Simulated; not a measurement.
A run. Input:

Input:
```yaml
crystal:
  lattice:
    - [-1.6240187755, 1.8926600875, 6.0479710236]
    - [1.6240187755, -1.8926600875, 6.0479710236]
    - [1.6240187755, 1.8926600875, -6.0479710236]
  atoms:
    - { symbol: Ca, position: [0.850900938, 0.350900938, 0.5] }
    - { symbol: Ca, position: [0.149099062, 0.649099062, 0.5] }
    - { symbol: Cu, position: [0.5, 0.0, 0.5] }
    - { symbol: O, position: [0.0, 0.0, 0.0] }
    - { symbol: O, position: [0.3399226702, 0.8399226702, 0.5] }
    - { symbol: O, position: [0.6600773298, 0.1600773298, 0.5] }
kpoints:
  mp_grid: { grid: [16, 16, 16] }
  band_path:
    path:
      - [[0.0, 0.0, 0.0], [0.5, 0.5, -0.5], [0.2680261382, 0.7319738618, -0.2680261382]]  # Γ-X-F_2
      - [[-0.2680261382, 0.2680261382, 0.2680261382], [0.0, 0.0, 0.0], [0.2744830688, -0.2744830688, 0.2744830688]]  # Σ_0-Γ-Y_0
      - [[0.7255169312, 0.2744830688, -0.2744830688], [0.5, 0.5, -0.5]]  # U_0-X
      - [[0.0, 0.0, 0.0], [0.0, 0.5, 0.0], [0.25, 0.25, 0.25], [0.5, 0.0, 0.0], [0.0, 0.0, 0.0], [0.0, 0.0, 0.5], [0.25, 0.25, 0.25]]  # Γ-R-W-S-Γ-T-W
    npoints: 10
hamiltonian:
  xc: r2scan
  pseudopotentials: { kind: paw }
scf:
  n_extra_bands: 12
  convergence: { dr2_threshold: 0.0000000001 }
  occupations: { method: gaussian, width: 0.05 }
checkpoint: { write: metal.run }
output:
  forces: true
  stress: true
  eigenvalues: true
  cutoff_correction: 700 eV
  dos:
    e_range: [-15.0, 12.0]
    de: 0.05
    nscf_kmesh: { grid: [25, 25, 25] }
    projected: { site_lists: { cell: [Ca, Cu, O] } }
```

Output (shortened):

```
basis.fft_grid_basis auto: the FFT boxes are laid along the combinations [[1, 0, 1], [0, 1, 1], [0, 0, 1]] of the cell's own vectors, 3.785, 3.248 and 6.542 Å …
Pseudopotential: Ca, paw, valence charge 10
Pseudopotential: Cu, paw, valence charge 19
Pseudopotential: O, paw, valence charge 6
Functional definition: r2SCAN
Crystal: 6 atoms, lattice volume = 74.359 Å³
Basis set: ecut = 500 eV, 1881 PW (Γ), FFT grids on a1+a3, a2+a3, a3, exchange–correlation on 120×96×192 points (64 copies of the dense FFT grid, shifted against one another)
Bands: 41, of which v1, the nominal top of the filled ones, is band 29 counted from 1 (28 counted from 0)
Symmetry: 8 space group operations
Space group: Immm (ITA 71), of the structure as read, at distance tolerance 4.2e-5 Å
k-points: 621 of 4096
SCF iter   1: F=—  HF=-11986.806632 eV  |F-HF|=—  |Δ(HF+E_count)|=         —  Δρ=1.67e-2  dr2=1.62e-1  dr2_τ=1.76e-1  ethr=1.77e-3  ⟨swp⟩=6.9  Hψ=121089  notcnv=0  defer=837
preconditioner: auto → Kerker (q_TF=auto, 2.610 Å⁻¹)
SCF iter   2: F=—  HF=-11986.973583 eV  |F-HF|=—  |Δ(HF+E_count)|=   1.67e-1  Δρ=7.88e-3  dr2=3.64e-2  dr2_τ=1.76e-3  ethr=2.84e-4  ⟨swp⟩=2.0  Hψ=43760  notcnv=0  defer=4310
SCF iter   3: F=—  HF=-11986.966006 eV  |F-HF|=—  |Δ(HF+E_count)|=   7.58e-3  Δρ=6.65e-3  dr2=2.28e-2  dr2_τ=9.49e-4  ethr=6.39e-5  ⟨swp⟩=2.0  Hψ=42302  notcnv=0  defer=4310
SCF iter   4: F=—  HF=-11986.961624 eV  |F-HF|=—  |Δ(HF+E_count)|=   4.38e-3  Δρ=1.99e-3  dr2=2.63e-3  dr2_τ=1.37e-4  ethr=4.00e-5  ⟨swp⟩=2.0  Hψ=31241  notcnv=0  defer=4312
SCF iter   5: F=—  HF=-11986.961204 eV  |F-HF|=—  |Δ(HF+E_count)|=   4.20e-4  Δρ=8.53e-4  dr2=3.47e-4  dr2_τ=2.16e-5  ethr=4.61e-6  ⟨swp⟩=2.4  Hψ=33756  notcnv=0  defer=4312
SCF iter   6: F=—  HF=-11986.961256 eV  |F-HF|=—  |Δ(HF+E_count)|=   5.21e-5  Δρ=4.19e-4  dr2=9.81e-5  dr2_τ=1.14e-5  ethr=6.09e-7  ⟨swp⟩=2.0  Hψ=31854  notcnv=0  defer=4307
SCF iter   7: F=—  HF=-11986.961223 eV  |F-HF|=—  |Δ(HF+E_count)|=   3.31e-5  Δρ=8.27e-5  dr2=4.14e-6  dr2_τ=2.42e-7  ethr=1.72e-7  ⟨swp⟩=2.0  Hψ=31481  notcnv=0  defer=4307
SCF iter   8: F=—  HF=-11986.961228 eV  |F-HF|=—  |Δ(HF+E_count)|=   5.44e-6  Δρ=5.84e-5  dr2=2.66e-6  dr2_τ=6.59e-8  ethr=7.26e-9  ⟨swp⟩=2.0  Hψ=39130  notcnv=0  defer=4307
SCF iter  14: F=-11986.961228 eV  HF=-11986.961228 eV  |F-HF|=0.00e0  |Δ(HF+E_count)|=  5.46e-12  Δρ=1.35e-7  dr2=1.62e-11  dr2_τ=1.17e-12  ethr=1.00e-12  ⟨swp⟩=9.5  Hψ=113869  notcnv=0
SCF 1 converged in 14 iterations: F = -11986.961228 eV  dr2 = 1.62e-11
NSCF: frozen V_eff on 114 k-points
NSCF: frozen V_eff on 2197 k-points
WARN: pass on a band path, mesh or list of k-points …
SCF converged after 14 iterations
Free energy (F): -11986.961228 eV
Harris-Foulkes:  -11986.961228 eV  (|F-HF|=0.00e0)
Internal energy: -11986.959714 eV  (E = F + TS)
E sigma→0 (E₀):  -11986.960471 eV
Entropy (-TS):   -0.001514 eV (-0.252 meV/atom)
Estimated correction to a cutoff of 700 eV: -0.014605 eV
Fermi energy:    10.584126 eV
--- Per-component energies (eV) ---
  E_band       = -708.517542
  E_kinetic    = 1387.178504
  E_local      = -7773.748024  (includes V_loc(G=0)·N_el)
  E_nonlocal   = 661.705682
  E_hartree    = 3257.122785
  E_xc         = -581.341491
  E_vxc        = -834.613881  (∫ρ·V_xc dr)
  E_paw        = -3881.197620  (= ΣΔE_a)
  E_vpaw       = -715.930043  (= ΣTr[D̂ρ^β])
  E_aug_tail   = 0.003300  (compensation charges beyond the density's cutoff)
  E_vtau       = 52.641282  (kinetic-family band-sum trace: ∫τ·v_τ [+ j·A + Jᵃ·Aᵃ] dr)
  E_ewald      = -5055.844589
  E_core_change = -0.838261  (= ΣΔE_core)
  E_smearing   = -0.001514  (= −TS)
  E_closure    = 0.000000  (closes the sum)
  Σ components = -11986.961228   (vs F -11986.961228, Δ=0.00e0)
  [band-id]    e_kinetic+e_local+e_nonlocal+2·e_hartree+e_vxc+e_vpaw+e_augmentation_tail+e_vtau = -708.517610   (vs E_band -708.517542, Δ=-6.85e-5)
--- Forces (eV/Å), atoms counted from 1 ---
  atom   1  Ca     0.00000000     0.00000000     0.00033085
  atom   2  Ca     0.00000000     0.00000000    -0.00033085
  atom   3  Cu     0.00000000     0.00000000     0.00000000
  atom   4  O      0.00000000     0.00000000     0.00000000
  atom   5  O      0.00000000     0.00000000     0.00139229
  atom   6  O      0.00000000     0.00000000    -0.00139229
  max |Σ_I F_I| component: 3.90e-18 eV/Å
--- Stress (GPa, compression-positive) ---
       -0.014485       0.000000       0.000000
        0.000000      -0.013393       0.000000
        0.000000       0.000000       0.002620
  P = ⅓ Tr σ = -0.0084 GPa (-0.084 kbar)
--- Band table (eV; the first three rows and the last of 621) ---
  k-point 0: bands = ["-106.5990", "-62.5148", "-62.4706", "-62.2704", "-30.7559", "-30.6968", "-11.6020", "-10.9207", "-10.9148", "-10.8159", "-10.7450", "-10.6918", "-9.3621", "-8.0843", "-7.8191", "4.9127", "5.2615", "5.7223", "6.2205", "6.6410", "6.6638", …
  k-point 1: bands = ["-106.5990", "-62.5148", "-62.4706", "-62.2705", "-30.7526", "-30.6954", "-11.5855", "-10.9969", "-10.8748", "-10.8474", "-10.7513", "-10.7456", "-9.2820", "-8.0394", "-7.8100", "4.8760", "5.1760", "5.5788", "6.3239", "6.5157", "6.5958", …
  k-point 2: bands = ["-106.5990", "-62.5148", "-62.4705", "-62.2707", "-30.7431", "-30.6915", "-11.5389", "-11.0914", "-10.9821", "-10.8802", "-10.8030", "-10.7591", "-9.1063", "-7.9321", "-7.7895", "4.6818", "5.0680", "5.3224", "6.1904", "6.4316", "6.5211", …
  k-point 620: bands = ["-106.5990", "-62.5148", "-62.4706", "-62.2704", "-30.7456", "-30.7072", "-11.4827", "-11.1860", "-10.9323", "-10.8040", "-10.7637", "-10.6727", "-8.8059", "-8.1833", "-8.1573", "5.2424", "5.2854", "5.8432", "6.2805", "6.6591", …
```

Cost: about 9 core-minutes (a rough figure) on shared cores.

The workflow started from a Materials Project entry (that database holds measured and hypothetical structures alike); the Crystallography Open Database files this formula in space group No. 71, but the cells were not matched. Its standing as an ambient phase is unchecked. The r²SCAN relaxation kept the symmetry of its start; its stability against distortions is not shown here. No spin polarisation was allowed. No Hubbard U is applied. Without spin polarisation and U, an open-shell compound can come out a false metal.

Potentials: the later of the program's two PAW sets.

The program is a plane-wave DFT code.
